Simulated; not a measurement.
GeI$_{2}$:
```yaml
crystal:
  lattice:
    - [4.14701, 0.00000, 0.00000]
    - [-2.07351, 3.59142, 0.00000]
    - [0.00000, 0.00000, 6.64495]
  atoms:
    - { symbol: Ge, position: [0.00000, 0.00000, 0.00000] }
    - { symbol: I, position: [0.33333, 0.66667, 0.25962] }
    - { symbol: I, position: [0.66667, 0.33333, 0.74038] }
```

Relaxed with the unnamed program at the LDA level (PAW). Indices refer to the conventional cell of P-3m1, a = b = 4.1470 Å, c = 6.6449 Å, α = β = 90.00°, γ = 120.00°.

Task: Simulate the powder diffraction pattern (Cu Kα, λ = 1.54184 Å; lines above 1 %) up to 2θ = 90°.

Result: Simulated powder pattern, Cu Kα, λ = 1.54184 Å (kinematic, ideal powder, no thermal factors, no anomalous dispersion; the 30 strongest lines at most, above 1 %, up to 2θ = 90°):

```csv
2θ (°),d (Å),I/Imax (%),hkl
13.32,6.645,6.7,(0001)
24.79,3.591,3.2,(1 0 -1 0)
26.83,3.322,11,(0002)
28.25,3.159,100,(0 1 -1 1)+(1 0 -1 1)
36.85,2.439,37,(1 0 -1 2)+(0 1 -1 2)
40.74,2.215,1.7,(0003)
43.65,2.074,30,(1 1 -2 0)
45.84,1.979,1.8,(1 1 -2 1)
48.27,1.885,20,(1 0 -1 3)+(0 1 -1 3)
51.99,1.759,10.0,(1 1 -2 2)
52.81,1.734,17,(2 0 -2 1)+(0 2 -2 1)
55.30,1.661,4.7,(0004)
58.42,1.580,9.5,(0 2 -2 2)+(2 0 -2 2)
61.23,1.514,3.0,(1 1 -2 3)
67.10,1.395,7.4,(0 2 -2 3)+(2 0 -2 3)
70.85,1.330,14,(1 2 -3 1)+(2 1 -3 1)
72.97,1.296,12,(1 1 -2 4)
75.69,1.257,8.8,(2 1 -3 2)+(1 2 -3 2)
76.42,1.246,5.9,(0 1 -1 5)+(1 0 -1 5)
80.18,1.197,5.0,(3 0 -3 0)
83.53,1.157,8.3,(2 1 -3 3)+(1 2 -3 3)
86.39,1.126,2.5,(3 0 -3 2)+(0 3 -3 2)
```

The workflow started from an entry of the Crystallography Open Database (COD), which files this formula under 2 space groups. Whether it is the stable phase at ambient conditions was not checked. Symmetry was held in the LDA relaxation; whether a distortion lowers the energy is not shown. A crystal of weakly bound layers computed without a dispersion correction: the cell and the soft elastic constants depend strongly on that. Spin–orbit coupling is left out wherever it is not named.

Potentials: the later of the program's two PAW sets.
